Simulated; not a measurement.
Input and command of a calculation (plane waves; scalar-relativistic PAW potentials unless the input names others):

```yaml
crystal:
  lattice:
    - [3.1451607305, 0.0, 0.0]
    - [-1.5725803653, 2.7237890915, 0.0]
    - [0.0, 0.0, 6.3880209385]
  atoms:
    - { symbol: B, position: [0.0, 0.0, 0.0] }
    - { symbol: B, position: [0.3333333333, 0.6666666667, 0.5247611156] }
    - { symbol: B, position: [0.6666666667, 0.3333333333, 0.4752388844] }
    - { symbol: Pt, position: [0.3333333333, 0.6666666667, 0.1859334928] }
    - { symbol: Pt, position: [0.6666666667, 0.3333333333, 0.8140665072] }
basis:
  ecutwfc: 420
  ecutrho_ratio: 1
kpoints:
  mp_grid: { grid: [12, 12, 6] }
hamiltonian:
  xc: pbe
scf:
  occupations: { method: gaussian, width: 0.1 }
  max_iter: 100
output:
  forces: true
  eigenvalues: true
  stress: true
```

```bash
dft run input.yaml --threads 1 --pin off --max-ram 2560MiB --backend cpu --events-out ev --progress --plain --runs-dir out
```

Abridged log:
```
Basis set: ecut = 420 eV, 1065 PW (Γ), exchange–correlation on 32×32×64 points (8 copies of the dense FFT grid, shifted against one another)
Bands: 28, of which v1, the nominal top of the filled ones, is band 23 counted from 1 (22 counted from 0)
Symmetry: 12 space group operations
k-points: 100 of 864
SCF iter   1: F=—  HF=-25512.860249 eV  |F-HF|=—  |Δ(HF+E_count)|=         —  Δρ=6.84e-3  dr2=2.39e-2  ethr=1.77e-3  ⟨swp⟩=5.9  Hψ=11508  notcnv=0
SCF iter   2: F=—  HF=-25512.859245 eV  |F-HF|=—  |Δ(HF+E_count)|=   1.00e-3  Δρ=3.76e-3  dr2=7.28e-3  ethr=5.32e-5  ⟨swp⟩=1.4  Hψ=3794  notcnv=0
SCF iter   3: F=—  HF=-25512.858722 eV  |F-HF|=—  |Δ(HF+E_count)|=   5.22e-4  Δρ=7.08e-4  dr2=2.75e-4  ethr=1.62e-5  ⟨swp⟩=2.2  Hψ=4086  notcnv=0
SCF iter   4: F=—  HF=-25512.858702 eV  |F-HF|=—  |Δ(HF+E_count)|=   2.05e-5  Δρ=2.81e-4  dr2=6.51e-5  ethr=6.11e-7  ⟨swp⟩=2.1  Hψ=4134  notcnv=0
SCF iter   5: F=—  HF=-25512.858694 eV  |F-HF|=—  |Δ(HF+E_count)|=   7.55e-6  Δρ=8.11e-5  dr2=4.22e-6  ethr=1.45e-7  ⟨swp⟩=2.4  Hψ=4074  notcnv=0
SCF iter   6: F=—  HF=-25512.858696 eV  |F-HF|=—  |Δ(HF+E_count)|=   1.44e-6  Δρ=2.51e-5  dr2=6.78e-7  ethr=9.38e-9  ⟨swp⟩=2.2  Hψ=4156  notcnv=0
SCF iter   7: F=-25512.858696 eV  HF=-25512.858696 eV  |F-HF|=3.63e-9  |Δ(HF+E_count)|=   1.15e-7  Δρ=6.65e-6  dr2=2.65e-8  ethr=2.22e-10  ⟨swp⟩=6.4  Hψ=11667  notcnv=0
SCF 1 converged in 7 iterations: F = -25512.858696 eV  dr2 = 2.65e-8
SCF converged after 7 iterations
Free energy (F): -25512.858696 eV
Harris-Foulkes:  -25512.858696 eV  (|F-HF|=3.63e-9)
Internal energy: -25512.846359 eV  (E = F + TS)
E sigma→0 (E₀):  -25512.852527 eV
Entropy (-TS):   -0.012337 eV (-2.467 meV/atom)
Fermi energy:    16.866462 eV
--- Forces (eV/Å), atoms counted from 1 ---
  atom   1  B      0.00000000     0.00000000     0.00000000
  atom   2  B      0.00000000     0.00000000     0.04364337
  atom   3  B      0.00000000     0.00000000    -0.04364337
  atom   4  Pt     0.00000000     0.00000000     0.07916822
  atom   5  Pt     0.00000000     0.00000000    -0.07916822
--- Stress (GPa, compression-positive) ---
        2.489830       0.000000       0.000000
        0.000000       2.489830       0.000000
        0.000000       0.000000       2.710499
  P = ⅓ Tr σ = 2.5634 GPa (25.634 kbar)
```

**Question.** Find the fault.

**Answer.** The fault is a density cutoff too low for products of the waves, which reach up to 4 times the waves' cutoff (basis.ecutrho_ratio: not typed → 1, the first being the value of the sound run). Setting it back cures it. The log, from which this was withheld above, says: «Warning: basis.ecutrho_ratio = 1 (ecutrho = 420 eV) is below the records' recommended 1680 eV» «settings of this run that can trade accuracy for cost: basis.ecutrho_ratio < 4. Do not mix this run's numbers with those of runs without the same settings; the input reference describes each key» The run converged all the same, with an energy at zero smearing 31.72 meV/atom below the reference's, pressure 2.56 GPa, largest force 0.079 eV/Å, no gap on the mesh, so convergence alone doesn't show that an input is right. A reference run on usual settings, whose relaxation ended at this geometry, converged, and the end of its own relaxation has pressure 0.02 GPa, largest force 0.005 eV/Å, no gap on the mesh.

Time: 4.9 s on 1 thread of Intel(R) Xeon(R) 6975P-C (Granite Rapids), with other jobs on the host, peak memory 0.45 GiB.